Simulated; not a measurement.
**How far is this AlB2N3 from the hull?**

Level of theory: DFT PBE, scalar-relativistic, plane waves, PAW. Settings: cutoff 420 eV, Γ-centred meshes spaced at most about 0.3 Å⁻¹ (2π included), Gaussian smearing. No spin polarisation.

Formation energies are uncorrected and refer to the elements' standard structures at the same level (N₂ as a molecule).

All energies are static (0 K, no zero-point motion). Weakly bound directions are ill-defined at this level, which has no dispersion term (AlB2N3 P-62m, BN P6_3/mmc).

The competitors are the elements and 6 reference phases of this chemical system (from databases or known types, among them AlBN2, AlN, B13N2, BN), relaxed at the same level; other known phases may be missing.

The candidate was reached from: B/Al ordered on a cell of BN.

```cif
data_structure
_symmetry_space_group_name_H-M 'P-62m'
_symmetry_Int_Tables_number 189
_cell_length_a 4.7552
_cell_length_b 4.7552
_cell_length_c 7.0119
_cell_angle_alpha 90.000
_cell_angle_beta 90.000
_cell_angle_gamma 120.000
_cell_volume 137.31
loop_
_atom_site_label
_atom_site_type_symbol
_atom_site_symmetry_multiplicity
_atom_site_Wyckoff_symbol
_atom_site_fract_x
_atom_site_fract_y
_atom_site_fract_z
_atom_site_occupancy
Al1 Al 2 c 0.33333 0.66667 0.00000 1
B1 B 1 a 0.00000 0.00000 0.00000 1
B2 B 3 g 0.66824 0.66824 0.50000 1
N1 N 2 d 0.33333 0.66667 0.50000 1
N2 N 1 b 0.00000 0.00000 0.50000 1
N3 N 3 f 0.70820 0.70820 0.00000 1
```

Task: Into what would it decompose?

Result: Its formation energy is -0.740 eV/atom. The lowest competing mixture at this composition is this:

| phase | space group | source | share of atoms | ΔE_f (eV/atom) |
| --- | --- | --- | --- | --- |
| AlN | P6_3mc (No. 186) | COD | 0.3333 | -1.368 |
| BN | P6_3/mmc (No. 194) | Materials Project | 0.6667 | -1.252 |

The mixture lies at -1.291 eV/atom, and the candidate lies 0.55 eV/atom above it. The candidate matches no cell in the subsets of the Crystallography Open Database and the Materials Project at hand. The margin is far too high for a likely synthesis.
